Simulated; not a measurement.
Task: Te$_{2}$Rh in space group P-3m1 (No. 164; Te on 2d, Rh on 1a) is relaxed with PBE in a plane-wave PAW code. What lattice parameters of the conventional cell result?

Result: a = 3.964 Å, c = 5.499 Å.

Task: Give the free coordinates with the occupied sites.

Result: In one choice of origin and axes:

| atom | site | symmetry | x | y | z |
|---|---|---|---|---|---|
| Te | 2d | 3m. | 0.3333 | 0.6667 | 0.2494 |
| Rh | 1a | -3m. | 0.0000 | 0.0000 | 0.0000 |

Task: Is it a metal or does it have a gap at this level?

Result: No gap at this level.

The first step of the workflow began from a Materials Project structure, measured or hypothetical; the Crystallography Open Database files this formula in space group No. 164, but the cells were not matched. Its standing as an ambient phase is unchecked. The PBE relaxation kept the symmetry of its start; its stability against distortions is not shown here. The run is not spin-polarised. A crystal of weakly bound layers computed without a dispersion correction: the cell and the soft elastic constants depend strongly on that. With an odd number of electrons in the cell and no spin polarisation, the count alone makes it a metal. Spin–orbit coupling is left out wherever it is not named.

Potentials: the later of the program's two PAW sets.
